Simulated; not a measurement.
Generalised stacking fault of hypothetical YSi (rock salt) on the {100} plane. The cell below holds the perfect crystal with the plane normal along z; tilting its third vector by the shift puts one fault into each cell, between planes 2.92 Å apart, at fixed cell height.

```yaml
crystal:
  lattice:
    - [4.12573, 0.00000, 0.00000]
    - [0.00000, 4.12573, 0.00000]
    - [2.06286, 2.06286, 8.75199]
  atoms:
    - { symbol: Si, position: [0.00000, 0.00000, 0.83333] }
    - { symbol: Si, position: [0.33333, 0.33333, 0.16667] }
    - { symbol: Si, position: [0.66667, 0.66667, 0.50000] }
    - { symbol: Y, position: [0.50000, 0.50000, 0.83333] }
    - { symbol: Y, position: [0.83333, 0.83333, 0.16667] }
    - { symbol: Y, position: [0.16667, 0.16667, 0.50000] }
```

In-plane vectors a = (4.126, 0.000) Å, b = (0.000, 4.126) Å, area 17.02 Å². The shift is s times the vector a (length 4.126 Å), so s = 1 restores the start. Atoms relax along the normal only. γ = [E(shift) − E(0)] / area.

Calculation: r2SCAN (plane waves to 500 eV, PAW, scalar-relativistic). k mesh 10×10×10 (Γ-centred), Fermi-Dirac smearing 0.05 eV. Energies are extrapolated to zero smearing. With partly filled bands, the k mesh leaves noise in γ, roughly 0.02 J/m² as judged from a few cases. Faults lie only 8.8 Å apart, and holding the cell height raises γ above its relaxed value. The PAW data are the program's earlier set. YSi is run without spin polarisation. YSi was placed on the rocksalt prototype; in this space group it isn't among the measured cells at hand, so it is a hypothetical phase, unless it forms under other conditions. YSi was relaxed with its symmetry unable to fall. The zero of γ is zero shift. The last digit holds for this mesh only.

```tsv
s	γ (J/m²)
0.000	0.00
0.083	0.02
0.167	0.02
0.250	-0.15
0.333	-0.65
0.417	withheld
0.500	-1.41
0.583	withheld
0.667	-0.65
0.750	-0.15
0.833	0.02
0.917	0.02
```

Q: Fit a Fourier form (three harmonics of 1 − cos and sin) to the given rows and predict γ at s = 0.583.

A: Least squares on the 10 given rows: γ = (-0.694)·[1 − cos(2πs)] + (0.270)·[1 − cos(4πs)] + (-0.014)·[1 − cos(6πs)], in J/m²; root-mean-square residual 0.012 J/m². At 0.583 the fit gives -1.17 J/m²; the calculation gives -1.18 J/m², so the interpolation is off by 0.01 (+0.8 %). 

(The slope of γ gives the shear force per area between the displaced halves; near zero shift its curvature is an elastic stiffness.)
